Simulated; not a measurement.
**Two-dimensional Sc$_{2}$CS$_{2}$, first-principles data**

Sc2CS2:
```yaml
crystal:
  lattice:
    - [3.51037, 0.00000, 0.00000]
    - [-1.75518, 3.04007, 0.00000]
    - [0.00000, 0.00000, 37.00000]
  atoms:
    - { symbol: S, position: [0.33333, 0.66667, 0.42448] }
    - { symbol: Sc, position: [0.66667, 0.33333, 0.46356] }
    - { symbol: C, position: [0.00000, 0.00000, 0.50000] }
    - { symbol: Sc, position: [0.33333, 0.66667, 0.53644] }
    - { symbol: S, position: [0.66667, 0.33333, 0.57552] }
```
Free-standing layer in the xy plane with vacuum along z and no interaction between images.

Method: DFT-PBE with PAW potentials. Lattice and atoms are relaxed at this level; other levels are named.

**Structure**

```
Item                                         Value
-------------------------------------  -----------
In-plane lattice                       a = 3.510 Å
Distance between the outermost nuclei       5.59 Å
```

**Electronic structure**

```
Item                     Value
--------------------  --------
Electronic character  metallic
Work function          6.84 eV
```

**Phonons**

```
Property                                           Value
-----------------------------  -------------------------
Highest zone-centre frequency                   379 cm⁻¹
Dynamical stability at Γ       no clearly imaginary mode
```

Space group P-3m1 (M2XT2 MXene (fcc sites)-type). The layer was typed in or built on a layer type; whether it exists free-standing was not checked. The PBE relaxation kept the symmetry of its start. The run is not spin-polarised. As this level gives no gap, phonon frequencies hold no LO–TO term and depend on the k-mesh and smearing (Fermi–Dirac, 0.1 eV here).

Potentials: the later of the program's two PAW sets.
